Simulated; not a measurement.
## PaH2 (fluorite structure)

Method: PBE+U (U_eff = 3 eV on Pa 5f), scalar-relativistic; collinear spin; PAW, 420 eV, 10×10×10 k-mesh, Gaussian smearing of 0.05 eV. The datasets are the program's generated set soft_2.

```xyz
3
Lattice="0.0000 2.6899 2.6899 2.6899 0.0000 2.6899 2.6899 2.6899 0.0000" Properties=species:S:1:pos:R:3 pbc="T T T"
Pa    0.0000    0.0000    0.0000
H     1.3449    1.3449    1.3449
H     4.0348    4.0348    4.0348
```

This is a trial structure made by placing the elements on a prototype's sites, so it needn't be the stable form.

Magnetic state: ferromagnetic, site spin moments Pa 0.81 μB.

The cell has space group Fm-3m (read at 0.01 Å). In it the stress is 0.17, -0.35, 0.17, 0.00, 0.00, 0.00 GPa, so the shape isn't fully relaxed, and the largest force component 0.000 eV/Å. Each change below starts from this cell, without further relaxation. Stress is in GPa, positive in compression, in the order xx, yy, zz, yz, xz, xy; energies are counted from the cell above and are free energies with the smearing's entropy, which match forces and stress in a metal.

Q: One atom was moved along a Cartesian axis, and these forces appeared. Which atom, and about how far?
| atom | Fx (eV/Å) | Fy | Fz |
| --- | --- | --- | --- |
| Pa1 | 0.000 | 0.164 | 0.000 |
| H2 | 0.000 | -0.179 | 0.000 |
| H3 | 0.000 | 0.015 | 0.000 |

A: Atom 2 (H) is moved by 0.05 Å along y; the energy changes by 4.5 meV per cell.

Q: What stress follows from an engineering strain of -1 % in zz, atoms carried along?

A: 1.37, 0.95, 0.73, 0.00, 0.00, 0.00 GPa; the energy changes by 1.1 meV per cell.
The stress across the strain changes more than along it (C12 over C11 with clamped atoms), which a stable cubic crystal can't show: the cell is unstable or the mesh too coarse.
The change of the stress over the strain gives a clamped-atom stiffness of about 55 GPa for this component, a secant value that lies under the elastic constant in tension and over it in compression, by several per cent for each per cent of strain.
In a harmonic crystal the energy would rise by V(½Cε² − σ₀ε), with σ₀ the stress of the unstrained cell, = 1.1 meV, which matches.

Open d and f shells can converge to several self-consistent states; this is the one that the run reached. These numbers lack spin–orbit coupling. The order of the orbitals lowers the symmetry, along an axis that is one of several equivalent ones. Site moments are of spin, integrated over atomic spheres. Outside insulating oxides and halides a U of this size tends to overlocalise the f electrons and swell the cell by several per cent or more; the magnetism that it makes in a metal isn't a prediction either.

Time and hardware: 3 timed runs behind this (inputs of 3 atoms) took 23 to 35 s of wall time each, on 2 threads of Arm Neoverse V1. Launch command: `dft run input.yaml --threads 2 --pin off --max-ram 3072MiB --backend cpu --events-out ev --progress --plain --runs-dir out`. The hosts were shared, so the times are rough. The program was a development build.
